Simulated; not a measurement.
Ga₂O₃:
```
Ga2O3
1.0
    6.13940     1.52370     0.00000
   -6.13940     1.52370     0.00000
   -1.37692     0.00000     5.64419
Ga O
4 6
Direct
  0.34125   0.65875   0.68554
  0.65875   0.34125   0.31446
  0.90955   0.09045   0.20471
  0.09045   0.90955   0.79529
  0.50375   0.49625   0.74406
  0.49625   0.50375   0.25594
  0.82678   0.17322   0.43724
  0.17322   0.82678   0.56276
  0.16525   0.83475   0.10946
  0.83475   0.16525   0.89054
```

Relaxed with PBEsol. Special points in fractions of this cell's reciprocal vectors: Γ (0.000, 0.000, 0.000); C (0.266, 0.266, 0.000); C2 (-0.266, 0.734, 0.000); Y2 (-0.500, 0.500, 0.000); M2 (-0.500, 0.500, 0.500); D (-0.258, 0.742, 0.500); D2 (0.258, 0.258, 0.500); A (0.000, 0.000, 0.500); L2 (0.000, 0.500, 0.500); V2 (0.000, 0.500, 0.000).

**Question.** List the band energies nearest the valence-band maximum at these points for PBEsol in a plane-wave PAW code.

**Answer.** In eV from the valence-band maximum; about four levels below and three above (degenerate sets whole), none deeper than 8.9 eV; points with the same levels are listed once.

| k | below | above |
|---|---|---|
| Γ | -0.69 -0.50 -0.30 -0.02 | 2.22 5.53 6.54 |
| C | -0.88 -0.77 -0.49 -0.11 | 5.61 6.29 6.77 |
| Y2 | -0.69 -0.69 -0.43 -0.16 | 4.42 4.66 5.64 |
| M2 | -0.66 -0.62 -0.60 -0.02 | 5.02 5.15 6.07 |
| D | -1.14 -0.91 -0.87 -0.64 | 6.76 6.83 7.50 |
| A | -0.68 -0.66 -0.52 -0.31 | 4.61 4.74 6.56 |
| L2 | -1.11 -1.07 -0.75 -0.66 | 6.73 6.77 7.66 |
| V2 | -0.78 -0.73 -0.48 -0.12 | 5.48 6.35 7.06 |

Space group C2/m. The PBEsol relaxation kept the symmetry of its start. Spin–orbit coupling is left out wherever it is not named.

Potentials: the earlier of the program's two PAW sets. The files were generated under PBE; for other functionals the program regenerates the frozen cores, and for LDA and PBEsol the local potential too.
